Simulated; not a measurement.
Computed with an electronic-structure code (plane waves, PAW, 420 eV cutoff): PBEsol, scalar-relativistic, collinear spin, 10×10×6 k-mesh, Gaussian smearing of 0.05 eV. The datasets are the program's generated set soft_2.

A compound XN2 has these computed properties.

```yaml
Space_group: P-3m1 (No. 164)
Conventional_cell: a = 3.626 Å, b = 3.626 Å, c = 6.640 Å, α = 90.00°, β = 90.00°, γ = 120.00°
Volume: 25.21 Å³/atom
Band_gap: zero (metallic)
Density_of_states_at_the_Fermi_level: about 1 states/(eV·atom)
Magnetic_state: non-magnetic (the starting moments died out)
Site_spin_moments: none
f_electrons_orthogonalised_atomic_orbitals: X 1.75
Formation_energy_from_the_elements_0_K_uncorrected: -0.77 eV/atom
```

Sites: X on 1a, N on 2d.

Q: Which element is X?
A. Pa
B. At
C. Th
D. Ra

A: A. X is Pa, so the compound is PaN2.

The cell came from substitution into a structure type; whether the compound takes it is for experiment to say.

No spin–orbit coupling, a notable omission for heavy elements. The run wasn't fully tested for a lower electronic state. The starting moments died out; a magnetic state reached from other starts isn't excluded. The structure is built of weakly bound layers, and this functional has no dispersion term, so their spacing and all that hangs on it (volume, the soft elastic constants, low modes, dielectric constants) are poorly given.

Run time: the run behind this (3 atoms in its input, 2 SCF iterations) took 20 s of wall time on 4 threads of Arm Neoverse V1, with a peak memory of 0.73 GiB. The command was `dft run input.yaml --threads 4 --pin off --max-ram 4096MiB --backend cpu --events-out ev --progress --plain --runs-dir out`. The host was shared, and the program was a development build.
